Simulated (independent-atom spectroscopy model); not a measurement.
# Data sheet for In₃GaN₄ from an independent-atom model

Density 6.546 g/cm³ (from a DFT-relaxed cell); formula mass 470 g/mol; mass fractions In 73.3 %, Ga 14.8 %, N 11.9 %.

**Electron mean free paths.** Calculated: TPP-2M for λ, Dirac partial waves of free atoms for elastic scattering, and the effective attenuation length L = λ(1 − 0.738 ω), ω being the single-scattering albedo. The TPP-2M gap parameter is set to 0, which shortens the paths if the solid is an insulator. Both formulas are extrapolated above 2 keV.

TPP-2M valence count per formula unit: 32; free-electron plasmon energy 19.2 eV.

| energy (eV) | inelastic λ (nm) | elastic (nm) | transport (nm) | albedo | attenuation length (nm) |
| --- | --- | --- | --- | --- | --- |
| 150 | 0.582 | 0.411 | 1.02 | 0.363 | 0.426 |
| 700 | 1.50 | 0.855 | 3.62 | 0.294 | 1.18 |
| 1000 | 1.96 | 1.04 | 5.44 | 0.265 | 1.58 |
| 3000 | 4.65 | 1.98 | 23.0 | 0.168 | 4.07 |
| 5000 | 7.07 | 2.72 | 48.2 | 0.128 | 6.40 |
| 6210 | 8.47 | 3.14 | 66.9 | 0.112 | 7.77 |
| 8000 | 10.5 | 3.71 | 98.3 | 0.096 | 9.73 |
| 10000 | 12.6 | 4.29 | 138 | 0.084 | 11.9 |

**Photoelectron survey.** Simulated without chemical shifts from Dirac-Slater cross sections, dipole angular factors and TPP-2M paths; analyser transmission is flat. The TPP-2M gap parameter is set to 0, which shortens the paths if the solid is an insulator. At this photon energy non-dipole terms are ignored and TPP-2M is extrapolated. Listed are full shells bound by more than 14 eV, with kinetic energy above 150 eV and area above 1 % of the strongest (a doublet is listed only if both partners pass the cuts on binding and kinetic energy, and then whole if its stronger partner passes 1 %); Auger lines and the 2s levels of N, O and F are left out, and shallow levels are bands in real solids.

Conditions: photon energy 5414.7 eV, 60° between source and analyser.

| binding energy (eV) | assignment | relative intensity |
| --- | --- | --- |
| 16.9 | In 4d5/2 | 1.6 |
| 17.7 | In 4d3/2 | 1.1 |
| 73.5 | In 4p | 9.6 |
| 100.0 | Ga 3p3/2 | 1.4 |
| 103.5 | Ga 3p1/2 | 0.75 |
| 122.9 | In 4s | 4.5 |
| 159.5 | Ga 3s | 1.9 |
| 401.6 | N 1s | 3.4 |
| 443.9 | In 3d5/2 | 12.0 |
| 451.4 | In 3d3/2 | 8.6 |
| 665.3 | In 3p3/2 | 32.6 |
| 703.2 | In 3p1/2 | 17.9 |
| 827.2 | In 3s | 19.7 |
| 1116.4 | Ga 2p3/2 | 9.4 |
| 1143.2 | Ga 2p1/2 | 5.0 |
| 1299.0 | Ga 2s | 10.0 |
| 3730.0 | In 2p3/2 | 100.0 |
| 3938.0 | In 2p1/2 | 50.2 |
| 4238.0 | In 2s | 30.7 |
